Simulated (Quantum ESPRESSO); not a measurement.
```
Na2Se
1.0
    0.00000     3.45426     3.45426
    3.45426     0.00000     3.45426
    3.45426     3.45426     0.00000
Na Se
2 1
Cartesian
  1.72713   1.72713   1.72713
  5.18139   5.18139   5.18139
  0.00000   0.00000   0.00000
```

The PBEsol cell relaxed from Materials Project entry mp-1266 was given an isotropic strain of +2 % on all lattice vectors, and the atoms were relaxed again.

**Question.** What does norm-conserving PBEsol (Quantum ESPRESSO, 88 Ry, scalar-relativistic) give for the electronic structure near the Fermi level?

**Answer.** The PBEsol gap is direct, 1.84 eV at Γ. Spin-orbit splittings are left out.
